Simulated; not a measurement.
Q: Monolayer Mo₂CTe₂ (M2XT2 MXene (hcp sites)-type, P-3m1 in the vacuum cell, 5 atoms) is relaxed with DFT-r²SCAN+D4 with PAW potentials. What in-plane lattice and thickness result?

A: a = 3.260 Å; 6.33 Å between the outermost nuclei.

Electronic character: metallic. Work function: 3.91 eV. Gap with spin–orbit coupling: none. Bader charges: Te -0.28, Mo +1.01, C -1.46 e.

The layer was typed in or built on a layer type; whether it exists free-standing was not checked. Symmetry was held in the r²SCAN+D4 relaxation; whether a distortion lowers the energy is not shown. The run is not spin-polarised. Scalar-relativistic: spin–orbit coupling is off unless named, which matters more the heavier the elements.

Potentials: the later of the program's two PAW sets.
